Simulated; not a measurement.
A scan (energy against volume; even scaling of the relaxed cell, symmetry kept) gave these values. Computed with PBEsol (plane waves to 420 eV, PAW, scalar-relativistic).

* **Bulk modulus at fixed cell shape B₀ (third-order Birch-Murnaghan fit)**: 172 GPa
* **Pressure derivative B₀′ (fit)**: 4.8
* **Equilibrium volume of the fit**: 11.40 Å³/atom

### Question
Of these crystals, all scanned alike, which one is it?
A. hypothetical SnO₂ (space group P4_2/nmc)
B. HfO₂ (space group Pnma)
C. hypothetical Ga₂O₃ (space group P-3m1)

### Answer
A, hypothetical SnO₂ (space group P4_2/nmc). The others have, for the bulk modulus at fixed cell shape: HfO2 255 GPa, Ga2O3 115 GPa

All were relaxed with their symmetry unable to fall. Ga2O3 was placed on the given prototype; in this space group it isn't among the measured cells at hand, so it is a hypothetical phase, unless it forms under other conditions; the measured ambient cells at hand have space group No. 12 or 33 or 167. HfO2 is run without spin polarisation. SnO2 was placed on the given prototype; in this space group it isn't among the measured cells at hand, so it is a hypothetical phase, unless it forms under other conditions; the measured ambient cells at hand have space group No. 136. Spin-orbit coupling is left out. This structure of HfO2 comes from the Materials Project and wasn't matched to a measured cell, so whether it has been observed is unchecked; the measured ambient cells at hand have space group No. 14 or 225. With the shape held, the modulus is that of even scaling; a crystal free to change shape is softer.

(Under strain, the slope of the energy per volume gives the stress and its curvature an elastic modulus.)
